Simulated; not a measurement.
ZrSiO₄:
```cif
data_O8Si2Zr2
_chemical_formula_sum 'Zr2 Si2 O8'
_space_group_name_H-M_alt 'P 1'
_space_group_IT_number 1
_cell_length_a 5.55897
_cell_length_b 5.55897
_cell_length_c 5.55897
_cell_angle_alpha 106.867
_cell_angle_beta 106.867
_cell_angle_gamma 114.816
loop_
_space_group_symop_operation_xyz
  'x, y, z'
loop_
_atom_site_label
_atom_site_type_symbol
_atom_site_fract_x
_atom_site_fract_y
_atom_site_fract_z
_atom_site_occupancy
Zr1 Zr 0.75000 0.25000 0.50000 1
Zr2 Zr 0.00000 0.00000 0.00000 1
Si1 Si 0.25000 0.75000 0.50000 1
Si2 Si 0.50000 0.50000 0.00000 1
O1 O 0.13687 0.32090 0.81597 1
O2 O 0.07090 0.75493 0.68403 1
O3 O 0.50493 0.32090 0.18403 1
O4 O 0.07090 0.38687 0.31597 1
O5 O 0.61313 0.92910 0.68403 1
O6 O 0.67910 0.86313 0.18403 1
O7 O 0.24507 0.92910 0.31597 1
O8 O 0.67910 0.49507 0.81597 1
```

Relaxed with r²SCAN.

Problem. Decompose the optical modes at the zone centre into irreducible representations, and say which are infrared and Raman allowed.

Solution. Point group 4/mmm: Γ_opt = 2A1g + A1u + A2g + 3A2u + 4B1g + B1u + B2g + 2B2u + 5Eg + 4Eu. Infrared: A2u, Eu. Raman: A1g, B1g, B2g, Eg.

Problem. Assign frequencies (DFPT, plane-wave PAW r²SCAN; without the LO–TO term).

Solution. B1u 138, Eg 199, B1g 212, Eg 220, A2g 252, B2g 265, Eu 271, A2u 327, Eg 348, Eu 371, B1g 386, A1u 405, Eu 429, A1g 434, Eg 542, B2u 562, A2u 599, B1g 632, Eu 868, Eg 924, B2u 940, A1g 969, A2u 977, B1g 1011 cm⁻¹.

Subscripts of B labels follow the axes of the standard setting.

Space group I4_1/amd. The cell was relaxed with r²SCAN under the symmetry of its start; of distortions, only those at the zone centre were tested. The run is not spin-polarised.

Potentials: the later of the program's two PAW sets.
